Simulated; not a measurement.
SnC (zinc blende, F-43m) at seven volumes, DFT-PBEsol with PAW potentials, scaled uniformly. One row is withheld.

| V (Å³/atom) | P (GPa) | gap on the k-mesh (eV) |
|---|---|---|
| 14.509 | 15.81 | 1.18 |
| 14.987 | 9.64 | 1.10 |
| 15.465 | 4.42 | 0.94 |
| 15.944 | 0.01 | 0.77 |
| 16.422 | ? | ? |
| 16.900 | -6.85 | 0.44 |
| 17.379 | -9.49 | 0.28 |

Q: Fit the shown pressures and predict the withheld one.

A: P = (3/2)B₀(x^(7/2) − x^(5/2))[1 + (3/4)(B′ − 4)(x − 1)] with x = (V₀/V)^(2/3). Least squares on the six rows gives V₀ = 15.945 Å³/atom, B₀ = 135 GPa, B′ = 4.63. At V = 16.422, x = 0.9805 and P = -3.72 GPa. The run itself gave -3.71 GPa.

Q: Do the same for the gap.

A: A parabola in y = ln(V/V₀) gives E_g = 0.78 + (-5.2)y + (-9)y² eV; at y = 0.0295 that is 0.62 eV. The run gave 0.61 eV. The gap rises much more slowly between the two smallest volumes than elsewhere, which suggests that another band edge takes over there, so the parabola serves only to interpolate and its curvature has no meaning of its own.

The start of the workflow was typed in or built on a structure type; neither database checked (COD, Materials Project) lists it. It is a hypothetical crystal here. The PBEsol relaxation kept the symmetry of its start; of distortions, only those at the zone centre were tested. Its formation energy is positive at this level, so it is unstable against decomposition into the elements and could at best be metastable. Spin–orbit coupling is left out wherever it is not named.

Potentials: the earlier of the program's two PAW sets. The files were generated under PBE; for other functionals the program regenerates the frozen cores, and for LDA and PBEsol the local potential too.
